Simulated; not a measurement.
This cell of Hf₂Ge (space group I4/mcm) is off equilibrium:

```xyz
6
Lattice="-3.2317 3.2317 2.5365 3.2317 -3.2317 2.5365 3.2317 3.2317 -2.5365" Properties=species:S:1:pos:R:3 pbc="T T T"
Hf     1.0038     2.2279     2.5365
Hf     2.2279     1.0038     0.0000
Hf     1.0038     4.2355     0.0000
Hf     2.2279    -1.0038     2.5365
Ge     0.0000     0.0000     3.8047
Ge     0.0000     0.0000     1.2682
```

Computed with r2SCAN (plane waves to 500 eV, PAW, scalar-relativistic). k mesh 11×11×11 (Γ-centred), Fermi-Dirac smearing 0.05 eV. E stands for the smeared free energy. Stress and pressure are positive under compression. As the atoms are clamped, bonds stretch with the cell, which overstates energies and stresses. With partly filled bands, the response to shear is sensitive to the k mesh, so small differences along c/a are uncertain. Hf2Ge is run without spin polarisation. Hf2Ge was relaxed with its symmetry unable to fall. Spin-orbit coupling is left out, though Hf is heavy. This structure of Hf2Ge comes from the Materials Project and wasn't matched to a measured cell, so whether it has been observed is unchecked.

**Question.** What is the stress tensor (GPa)?

**Answer.** 
```
   12.2      0.0      0.0
    0.0     12.2      0.0
    0.0      0.0     17.3
```
The pressure, a third of the trace, is 13.9 GPa.

**Question.** It is the relaxed cell deformed to V/V₀ = 0.920, (c/a)/(c/a)₀ = 0.980, c along z, fractional positions held. What is its energy relative to the relaxed cell?

**Answer.** 66 meV/atom.

(Under strain, the slope of the energy per volume gives the stress and its curvature an elastic modulus.)
